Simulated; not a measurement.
## How the vibrations of Cu₃Pd change with volume

Computed with DFT PBEsol, scalar-relativistic, plane waves, PAW. Cutoff 420 eV, 12×12×12 k-points (Γ-centred), Fermi-Dirac smearing of 0.15 eV. No spin polarisation. Phonons by linear response, acoustic sum rule imposed.

Equilibrium structure at this level:
```xyz
4
Lattice="3.6549 0.0000 0.0000 0.0000 3.6549 0.0000 0.0000 0.0000 3.6549" Properties=species:S:1:pos:R:3 pbc="T T T"
Cu    0.0000    1.8275    1.8275
Cu    1.8275    0.0000    1.8275
Cu    1.8275    1.8275    0.0000
Pd    0.0000    0.0000    0.0000
```

In a metal, frequencies depend on the k mesh and the smearing, soft modes most.


Q: Give the optical frequencies at Γ (cm⁻¹) at the three volumes and the mode Grüneisen parameters.

A:
```csv
0.98 V,V,1.02 V,γ,degeneracy
159,152,146,2.00,3
192,184,176,2.15,3
262,250,238,2.35,3
```

Q: What pressures hold the two strained cells, and what bulk modulus follows?

A: 3.77 GPa at 0.98 V and -3.33 GPa at 1.02 V, so B = −dP/d ln V ≈ 177 GPa.

Time and hardware: 6 of the runs behind this took 12 s to 12 min of wall time each (median 3.6 min), on one thread of Arm Neoverse V1 or Arm Neoverse V2. The hosts were shared, so the times are rough. The program was a development build.
